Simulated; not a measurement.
The elements of this relaxed trial crystal are hidden behind letters.

```
lattice vectors (Å)
  -1.4998    1.4998    5.1197
   1.4998   -1.4998    5.1197
   1.4998    1.4998   -5.1197
fractional positions
X 0.7500 0.2500 0.5000
X 0.2500 0.7500 0.5000
Z 0.0000 0.0000 0.0000
Q 0.6208 0.6208 0.0000
Q 0.3792 0.3792 0.0000
```

All numbers below come from an electronic-structure code, DFT PBE, scalar-relativistic, plane waves, PAW. Cutoff 420 eV, Γ-centred 18×18×18 mesh (5-atom cell), Gaussian smearing of 0.10 eV, no spin polarisation.

| Quantity | Value |
| --- | --- |
| Space group | I4/mmm (No. 139) |
| Conventional cell | a = 3.000 Å, c = 10.239 Å |
| Volume per atom | 9.21 Å³ |
| Density | 4.80 g/cm³ |
| Energy over the elements | −0.59 eV/atom |
| Gap on the 18×18×18 mesh of the 5-atom cell | 0 eV (a metal) |

Energies are uncorrected and count from the elements' standard states at the same level.

Task: X is an s-block element of period 2, Z is a d-block element of period 5 and Q is a p-block element of period 2. Which elements are they?

Result: X = Li, Z = Zr, Q = N, so the formula is Li2ZrN2. Density times volume gives a mean mass of 4.80 × 9.21/1.6605 = 26.6 u per atom, and this set has 26.6 u. Li has 4 N at 2.00 Å, 4 Li at 2.12 Å and 4 Zr at 2.97 Å; Zr is surrounded by 8 N at 2.46 Å, 8 Li at 2.97 Å and 4 Zr at 3.00 Å; N has 4 Li at 2.00 Å, 4 Zr at 2.46 Å and 1 N at 2.47 Å. Other sets within the hints have nearly the same mass, so mass alone doesn't settle it; this one was computed.

Symmetry constrained the relaxation, so the result can be a saddle point. Another cell of Li2ZrN2 relaxed alike, in P-3m1, lies 0.55 eV/atom lower, so this cell isn't the stable form at this level.

Wall-clock times with 5 atoms in the input, where recorded: PBE single point (2 runs), 7.8 to 22 s each; PBE cell relaxation (3 runs), 55 s to 3.4 min each. They ran on one thread of Intel Xeon at 2.5 GHz (Skylake/Cascade Lake). Launch command: `dft run input.yaml --threads 1 --pin off --max-ram 2560MiB --backend cpu --events-out ev --progress --plain --runs-dir out`. The times give a sense of scale, and aren't a controlled comparison. The hosts were shared with other jobs. The program was a development build.
